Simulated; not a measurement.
## Structures of AlTl₃: which is lowest?

Plane-wave DFT with scalar-relativistic PAW potentials, cutoff 420 eV, Γ-centred meshes chosen by cell and gap, Gaussian smearing with energies taken to zero width. Every cell was relaxed (cell and atoms) in a run of its own, within the symmetry of its start. Functional: PBE.

Relaxed structures (starts from databases or built by putting these elements on another compound's sites):
A. P6_3/mmc, 8 atoms in the computed cell, a = 7.052 Å, c = 5.288 Å; sites (symmetry × multiplicity) Al -6m2 × 2, Tl mm2 × 6; start: built
B. R-3c, 8 atoms in the computed cell, a = 7.920 Å, c = 12.760 Å; sites (symmetry × multiplicity) Al -3. × 6, Tl .2 × 18; start: built
C. Pm-3m, 4 atoms in the computed cell, a = 4.820 Å; sites (symmetry × multiplicity) Al m-3m × 1, Tl 4/mm.m × 3; start: built

**Question.** Rank them by energy. Could pressure change the order?

**Answer.**
| structure | group | E − E(lowest) (meV/atom) | V (Å³/atom) | gap on mesh (eV) |
| --- | --- | --- | --- | --- |
| A | P6_3/mmc | 0.0 | 28.47 | 0.00 |
| C | Pm-3m | 14.0 | 27.99 | 0.00 |
| B | R-3c | 21.3 | 28.88 | 0.00 |

A is lowest, 14 meV/atom under C. The two lowest differ in volume by under 3 %, too little for a first-order estimate of what pressure does to that pair (other pairs aren't weighed here); with rigid cells even 3 % in favour of the higher one would need about 3 GPa. Other structures may lie lower than all of these, and vibrations aren't counted.

Spin-orbit coupling is left out, which matters for the bands of heavy elements. For Tl, Pb and Bi spin-orbit coupling shifts energies too.

Time and hardware: 3 timed runs behind this (PBE cell relaxation; inputs of 4 to 8 atoms) needed 25 s to 5.2 min of wall time each, on one thread of Arm Neoverse V1. Launch command: `dft run input.yaml --threads 1 --pin off --max-ram 2560MiB --backend cpu --events-out ev --progress --plain --runs-dir out`. The hosts were shared, so the times are rough. The program was a development build.
